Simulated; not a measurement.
Starting cell, SiO2 (space group Fd-3m):

```
SiO2
1.0
    0.00000     3.71490     3.71490
    3.71490     0.00000     3.71490
    3.71490     3.71490     0.00000
Si O
2 4
Direct
  0.75000   0.75000   0.75000
  0.50000   0.50000   0.50000
  0.62500   0.62500   0.12500
  0.62500   0.12500   0.62500
  0.62500   0.62500   0.62500
  0.12500   0.62500   0.62500
```

Two-dimensional scan of atom 3 (O, nearest neighbour Si at 1.609 Å; its periodic images, 5.3 Å or more away, move with it): u runs along (1.000, 0.000, 0.000), v along (0.000, 1.000, 0.000) (Cartesian). Cell and other atoms are fixed.

Calculation: PBEsol (plane waves to 420 eV, PAW, scalar-relativistic). k mesh 6×6×6 (Γ-centred), Fermi-Dirac smearing 0.05 eV. The energy includes the smearing's −TS. Points where atoms come too close for the PAW data are left out (x in tables, blank in figures). Fu and Fv are the components of the force on the atom. SiO2 was relaxed with its symmetry unable to fall. This is a high-temperature form of SiO2. ΔE is measured from the undisplaced structure. Axes are in Å.

ΔE (eV/cell), with u across and v down:

| v \ u | -0.400 | -0.267 | -0.133 | 0.000 | 0.133 | 0.267 | 0.400 |
|---|---|---|---|---|---|---|---|
| -0.400 | x | x | 3.393 | 1.806 | 0.950 | 0.667 | 0.808 |
| -0.267 | x | x | 1.872 | 0.826 | 0.343 | 0.323 | 0.667 |
| -0.133 | 3.393 | 1.872 | 0.801 | 0.209 | 0.074 | 0.343 | 0.950 |
| 0.000 | 1.806 | 0.826 | 0.209 | 0.000 | 0.209 | 0.826 | 1.806 |
| 0.133 | 0.950 | 0.343 | 0.074 | 0.209 | 0.801 | 1.872 | 3.393 |
| 0.267 | 0.667 | 0.323 | 0.343 | 0.826 | 1.872 | x | x |
| 0.400 | 0.808 | 0.667 | 0.950 | 1.806 | 3.393 | x | x |

Fv (eV/Å), with u across and v down:

| v \ u | -0.400 | -0.267 | -0.133 | 0.000 | 0.133 | 0.267 | 0.400 |
|---|---|---|---|---|---|---|---|
| -0.400 | x | x | 12.84 | 8.52 | 5.63 | 3.70 | 2.34 |
| -0.267 | x | x | 9.81 | 6.07 | 3.38 | 1.34 | -0.37 |
| -0.133 | 14.98 | 10.16 | 6.23 | 3.13 | 0.57 | -1.76 | -4.07 |
| 0.000 | 8.97 | 5.62 | 2.67 | 0.00 | -2.67 | -5.62 | -8.97 |
| 0.133 | 4.07 | 1.76 | -0.57 | -3.13 | -6.23 | -10.16 | -14.98 |
| 0.267 | 0.37 | -1.34 | -3.38 | -6.07 | -9.81 | x | x |
| 0.400 | -2.34 | -3.70 | -5.63 | -8.52 | -12.84 | x | x |

What the scan shows:

```
Item                                                      Value
------------------------  -------------------------------------
Lowest place on the grid  u = 0.000 Å, v = 0.000 Å (0 meV/cell)
```

(For displaced atoms, the force is minus the slope of the energy, and its curvature is a force constant, which sets phonon frequencies.)
